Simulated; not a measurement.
AlAs:
```
AlAs
1.0
    0.00000     2.83894     2.83894
    2.83894     0.00000     2.83894
    2.83894     2.83894     0.00000
As Al
1 1
Direct
  0.75000   0.75000   0.75000
  0.00000   0.00000   0.00000
```

Relaxed with DFT-r²SCAN with PAW potentials. Indices refer to the conventional cell of F-43m, a = b = c = 5.6779 Å, α = β = γ = 90.00°.

Task: Simulate the powder diffraction pattern (Cu Kα, λ = 1.54184 Å; lines above 1 %) up to 2θ = 90°.

Result: Simulated powder pattern, Cu Kα, λ = 1.54184 Å (kinematic, ideal powder, no thermal factors, no anomalous dispersion; the 30 strongest lines at most, above 1 %, up to 2θ = 90°):

| 2θ (°) | d (Å) | I/Imax (%) | hkl |
|---|---|---|---|
| 27.20 | 3.278 | 100 | (111) |
| 31.51 | 2.839 | 19 | (200) |
| 45.17 | 2.007 | 60 | (220) |
| 53.53 | 1.712 | 45 | (311) |
| 56.11 | 1.639 | 4.9 | (222) |
| 65.79 | 1.419 | 9.6 | (400) |
| 72.57 | 1.303 | 18 | (331) |
| 74.78 | 1.270 | 6.3 | (420) |
| 83.39 | 1.159 | 20 | (422) |
| 89.74 | 1.093 | 14 | (511)+(333) |

The cell was relaxed with r²SCAN under the symmetry of its start; phonons on a q-mesh show no instability.

Potentials: the later of the program's two PAW sets.
